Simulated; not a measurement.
CdSe:
```
CELL_PARAMETERS angstrom
      0.00000     3.06665     3.06665
      3.06665     0.00000     3.06665
      3.06665     3.06665     0.00000
ATOMIC_POSITIONS crystal
  Se 0.75000 0.75000 0.75000
  Cd 0.00000 0.00000 0.00000
```

Relaxed with r²SCAN.

Question: Give charges and volumes of the independent atoms from Bader basins, r²SCAN (plane waves, PAW).

Answer: 

```json
[
 {"atom": "Se1", "Bader charge (e)": "-0.82", "Bader volume (Å³)": "35.2"},
 {"atom": "Cd2", "Bader charge (e)": "+0.82", "Bader volume (Å³)": "22.4"}
]
```

Space group F-43m (zinc blende). The cell was relaxed with r²SCAN under the symmetry of its start; phonons on a q-mesh show no instability.

Potentials: the later of the program's two PAW sets.
